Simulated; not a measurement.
IrPdN2 (R-3m), relaxed with PBEsol (plane waves, PAW): a = b = 3.0093 Å, c = 18.0883 Å, α = β = 90.00°, γ = 120.00°.

| Quantity | Value |
|---|---|
| ΔH_f (eV/atom) | 0.58 |

Question: The same phase is relaxed and computed with PBE in the same code. What are the cell and these values now?

Answer: a = 3.060 Å, b = 3.060 Å, c = 18.193 Å, α = 90.00°, β = 90.00°, γ = 120.00°.

* **ΔH_f (eV/atom)**: 0.68

Typed or built starts, not in the databases checked: IrPdN2, R-3m (Ir on 3b, Pd on 3a, N on 6c). Began spin-polarised and lost the moments: IrPdN2, R-3m (Ir on 3b, Pd on 3a, N on 6c) with PBEsol; IrPdN2, R-3m (Ir on 3b, Pd on 3a, N on 6c) with PBE. All cells were relaxed under the symmetry of their starts (and spin orders); stability against distortions was not tested throughout. Spin–orbit coupling is left out wherever it is not named.

Potentials: the earlier of the program's two PAW sets. The files were generated under PBE; for other functionals the program regenerates the frozen cores, and for LDA and PBEsol the local potential too.

The program is a plane-wave DFT code.

Formation energies count from the lowest solids of the elements computed at the same level, not from gases.
